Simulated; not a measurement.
Consider the following.

AlBN₂:
```
AlBN2
1.0
   -2.04375     2.04375     3.80859
    2.04375    -2.04375     3.80859
    2.04375     2.04375    -3.80859
Al B N
2 2 4
Direct
  0.75000   0.25000   0.50000
  0.00000   0.00000   0.00000
  0.25000   0.75000   0.50000
  0.50000   0.50000   0.00000
  0.18185   0.12500   0.55685
  0.87500   0.43185   0.05685
  0.56815   0.62500   0.44315
  0.37500   0.81815   0.94315
```

This is the PBEsol-relaxed structure.

Task: All from the unnamed program at the PBEsol level (PAW), unless another level is named. Give the band gap.

Result: 2.69 eV (direct).

Task: And the hole effective mass?

Result: 0.39, 0.88, 0.88 mₑ (principal values).

Task: Next, the electron effective mass?

Result: 0.35, 0.35, 0.42 mₑ (principal values).

Task: What about the weight of the valence-edge state by species (Voronoi cells)?

Result: N 84 %, B 10 %, Al 6 %.

Task: What about the valence-band maximum?

Result: at Γ.

Space group I-42d (chalcopyrite). The start of the workflow was typed in or built on a structure type; neither database checked (COD, Materials Project) lists it. Its standing as an ambient phase is unchecked. The PBEsol relaxation kept the symmetry of its start; of distortions, only those at the zone centre were tested.

Potentials: the earlier of the program's two PAW sets. The files were generated under PBE; for other functionals the program regenerates the frozen cores, and for LDA and PBEsol the local potential too.
